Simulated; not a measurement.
AuCu3-type ThSi3

Method: PBE, scalar-relativistic; no spin polarisation; PAW, 420 eV, Γ-centred 8×8×8 mesh, 0.05 eV Gaussian smearing. The datasets are the program's generated set soft_2.

```xyz
4
Lattice="4.2507 0.0000 0.0000 0.0000 4.2507 0.0000 0.0000 0.0000 4.2507" Properties=species:S:1:pos:R:3 pbc="T T T"
Th    0.0000    0.0000    0.0000
Si    0.0000    2.1254    2.1254
Si    2.1254    2.1254    0.0000
Si    2.1254    0.0000    2.1254
```

The start was a prototype's sites filled with these elements, not a measured cell.

The cell above was scaled in volume, its shape and atoms being fixed by the lattice's symmetry. Energies are counted from the cell above.

Cell and atoms are those of this level's equilibrium.

```json
{"V (Å³/atom)": "18.145", "ΔE (meV/atom)": "19.80", "P from the stress (GPa)": "6.35"}
{"V (Å³/atom)": "18.433", "ΔE (meV/atom)": "10.14", "P from the stress (GPa)": "4.43"}
{"V (Å³/atom)": "18.817", "ΔE (meV/atom)": "2.40", "P from the stress (GPa)": "2.10"}
{"V (Å³/atom)": "19.201", "ΔE (meV/atom)": "0.00", "P from the stress (GPa)": "0.00"}
{"V (Å³/atom)": "19.585", "ΔE (meV/atom)": "2.39", "P from the stress (GPa)": "-1.87"}
{"V (Å³/atom)": "19.969", "ΔE (meV/atom)": "8.96", "P from the stress (GPa)": "-3.52"}
{"V (Å³/atom)": "20.545", "ΔE (meV/atom)": "25.65", "P from the stress (GPa)": "-5.70"}
{"V (Å³/atom)": "21.121", "ΔE (meV/atom)": "49.66", "P from the stress (GPa)": "-7.59"}
```

Problem. Do the energies and the pressures agree? Compare −ΔE/ΔV between neighbouring points (1 meV/Å³ = 0.1602 GPa) with the mean of their pressures.

Solution. 
```tsv
interval (Å³/atom)	−ΔE/ΔV (GPa)	mean P (GPa)
18.15 to 18.43	5.4	5.4
18.43 to 18.82	3.2	3.3
18.82 to 19.20	1.0	1.0
19.20 to 19.59	-1.0	-0.9
19.59 to 19.97	-2.7	-2.7
19.97 to 20.55	-4.6	-4.6
20.55 to 21.12	-6.7	-6.6
```
They differ by 0.06 GPa at most.

Problem. What do the two routes give for V0, B0 and B0′?

Solution. A third-order Birch–Murnaghan fit of the energies: V0 = 19.20 Å³/atom, B0 = 99 GPa, B0′ = 4.7. A polynomial of P in ln V, with B = −dP/d ln V at P = 0: V0 = 19.20 Å³/atom, B0 = 98 GPa, B0′ = 4.6.

B0·V0 = 98.8 GPa × 19.20 Å³ = 11.84 eV/atom sets the scale: near the minimum ΔE ≈ ½ B0 V0 x², with x = V/V0 − 1, and a pressure of 1.0 GPa squeezes the volume by about 1 %. At the ends of the curve: x = −5.5 % predicts 17.8 meV/atom and the run gives 19.8; x = +10.0 % predicts 59.5 meV/atom and the run gives 49.7. The lopsidedness is anharmonic: atoms resist being pushed together more than being pulled apart.

These numbers lack spin–orbit coupling. The run is a metal.

Time and hardware: 8 of the runs behind this (PBE single point; inputs of 4 atoms) took 2.3 to 20 s of wall time each (median 2.6 s), on 2 threads of Arm Neoverse N1. Launch command: `dft run input.yaml --threads 2 --pin off --max-ram 3072MiB --backend cpu --events-out ev --progress --plain --runs-dir out`. The hosts were shared, so the times are rough. The program was a development build.
